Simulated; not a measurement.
## CsCl-type CmAs

Level of theory: DFT, PBE+U (U_eff = 4 eV on Cm 5f), scalar-relativistic, collinear spin; plane waves to 420 eV with PAW datasets, Γ-centred 8×8×8 mesh, 0.05 eV Gaussian smearing; PAW files: the program's generated set soft_2.

```
CELL_PARAMETERS angstrom
3.64812 0.00000 0.00000
0.00000 3.64812 0.00000
0.00000 0.00000 3.64812
ATOMIC_POSITIONS crystal
Cm 0.00000 0.00000 0.00000
As 0.50000 0.50000 0.50000
```

The start was a prototype's sites filled with these elements. The Crystallography Open Database lists the compound in space group Fm-3m (rock salt), so this is a trial structure.

The geometry is fixed. Moments are started on Cm in several ways. q is the propagation vector of an order in a doubled cell, in units of this cell's reciprocal vectors; doubled cells take an equivalent mesh or are counted from a ferromagnetic run in the same cell, unless said otherwise. Energies count from the first row, the state in which the cell was relaxed.

The starts:
- ferromagnetic
- no spin polarisation
- antiparallel, q = (0, 0, 1/2)
- antiparallel, q = (0, 1/2, 1/2)
- antiparallel, q = (1/2, 1/2, 1/2)

Which start ends lowest?

Lowest: ferromagnetic.

```json
{"start": "ferromagnetic", "largest typed moment (μB)": "7.70*", "ΔE (meV/atom)": "0.0", "gap on the mesh (eV)": "metal", "P (GPa)": "0.0", "final spin moments (μB)": "Cm 7.00; As -0.14"}
{"start": "no spin polarisation", "largest typed moment (μB)": "0.00", "ΔE (meV/atom)": "3045.4", "gap on the mesh (eV)": "metal", "P (GPa)": "-1.1", "final spin moments (μB)": "none"}
{"start": "antiparallel, q = (0, 0, 1/2)", "largest typed moment (μB)": "7.00*", "ΔE (meV/atom)": "5.1", "gap on the mesh (eV)": "metal", "P (GPa)": "0.1", "final spin moments (μB)": "Cm 7.00, -7.00"}
{"start": "antiparallel, q = (0, 1/2, 1/2)", "largest typed moment (μB)": "7.00*", "ΔE (meV/atom)": "17.7", "gap on the mesh (eV)": "metal", "P (GPa)": "0.1", "final spin moments (μB)": "Cm 6.93, -6.93"}
{"start": "antiparallel, q = (1/2, 1/2, 1/2)", "largest typed moment (μB)": "7.00*", "ΔE (meV/atom)": "19.1", "gap on the mesh (eV)": "metal", "P (GPa)": "0.3", "final spin moments (μB)": "Cm 6.94, -6.94"}
```

A star marks runs that didn't start from the typed moments alone: they went on from the state of an earlier run.

The row without spin polarisation prices the pairing of the open shell's electrons, in one of several fillings that the shell can take under U, not a magnetic ordering energy.

Only orders that fit these small cells were tried, so the real crystal's order may be another.

Hund's first rule gives Cm³⁺ with 7 f electrons 7 unpaired spins, a spin moment of 7 μB; the run has 7.00 μB on Cm (atomic spheres) and 7.08 f electrons on orthogonalised orbitals. The moment is close to the ion's, so in this run the shell is localised and nearly fully polarised.

Spin–orbit coupling is left out. Site moments are of spin, integrated over atomic spheres. A displaced or strained copy of the relaxed cell lay 3.3 meV/atom lower, so the structure isn't a true minimum at this level, unless the mesh, which matters in a metal, makes it so.

A lower state of the open shells can't be excluded.

Timing: 9 of the runs behind this (inputs of 2 to 4 atoms) needed 10 s to 2.2 min of wall time each (median 31 s), on 2 threads (processor not recorded). The program was a development build.
